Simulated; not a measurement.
ZnTe:
```xyz
4
Lattice="4.3370 0.0000 0.0000 -2.1685 3.7560 0.0000 0.0000 0.0000 7.1321" Properties=species:S:1:pos:R:3 pbc="T T T"
Zn     2.1685     1.2520     7.1286
Zn     0.0000     2.5040     3.5625
Te     2.1685     1.2520     4.4625
Te     0.0000     2.5040     0.8965
```

Relaxed with HSE06. Special points in fractions of this cell's reciprocal vectors: Γ (0.000, 0.000, 0.000); M (0.500, 0.000, 0.000); K (0.333, 0.333, 0.000); A (0.000, 0.000, 0.500); L (0.500, 0.000, 0.500); H (0.333, 0.333, 0.500).

Q: List the band energies nearest the valence-band maximum at these points for HSE06 (plane waves, PAW).

A: In eV from the valence-band maximum; about four levels below and three above (degenerate sets whole), none deeper than 8.9 eV; points with the same levels are listed once.

```csv
k,below,above
Γ,-0.97 -0.97 -0.11 0.00 0.00,2.18 2.44 5.21 5.21
M,-3.36 -2.25 -1.82 -0.95,2.92 3.70 4.85
K,-3.77 -2.45 -2.45 -2.27,3.74 5.60 5.60
A,-0.52 -0.52 -0.52 -0.52,3.05 3.05 5.77 5.77 5.77 5.77
L,-1.74 -1.74 -1.68 -1.68,2.91 2.91 4.39 4.39
H,-3.12 -3.12 -1.40 -1.40,3.64 3.64 5.87 5.87
```

Space group P6_3mc (wurtzite). The cell is a constructed one: a structure type filled with these elements; the Crystallography Open Database files this formula in space group No. 186, but the cells were not matched. It is not the phase usual at ambient conditions (space group No. 216). Symmetry was held in the HSE06 relaxation; its stability against distortions is not shown here. The hybrid was solved on a coarse mesh, the path and, where they were found, the r²SCAN edge points; its band edges are the extreme levels among these. Scalar-relativistic: spin–orbit coupling is off unless named, which matters more the heavier the elements.

Potentials: the later of the program's two PAW sets.
